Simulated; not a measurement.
Y$_{2}$Co$_{3}$Ge$_{5}$ in space group C2/c (No. 15; Pearson symbol mS40), r²SCAN in a plane-wave PAW code, all energies at zero smearing, with the estimated change up to a 700 eV cutoff added, with one set of potentials and settings (totals compare only within such a set). Cell of 20 atoms (4 Y, 6 Co, 10 Ge): -89268.005 eV.

```
element                             reference phase  E (eV/atom)
-------  ------------------------------------------  -----------
Y                     P6_3/mmc, 2 atoms in the cell   -3859.7073
Co       Fm-3m, 1 atoms in the cell, spin-polarised   -5131.5584
Ge                       Fd-3m, 2 atoms in the cell   -4302.9041
```

Formation energy per atom, worked out: (-89268.005 − 4×(-3859.7073) − 6×(-5131.5584) − 10×(-4302.9041))/20 = -0.539 eV/atom (-52 kJ per mol of atoms), at 0 K, without zero-point energy or fitted corrections.

The workflow started from a Materials Project entry (that database holds measured and hypothetical structures alike); the Crystallography Open Database copy checked does not list it. Whether it is the stable phase at ambient conditions was not checked. Symmetry was held in the r²SCAN relaxation; whether a distortion lowers the energy is not shown. The final state is ferromagnetic, the only order run, not a proven ground state. Other orbital occupations within this spin state were not tried. The references are the lowest solids computed at this level, not always the standard phases.

Potentials: the later of the program's two PAW sets.
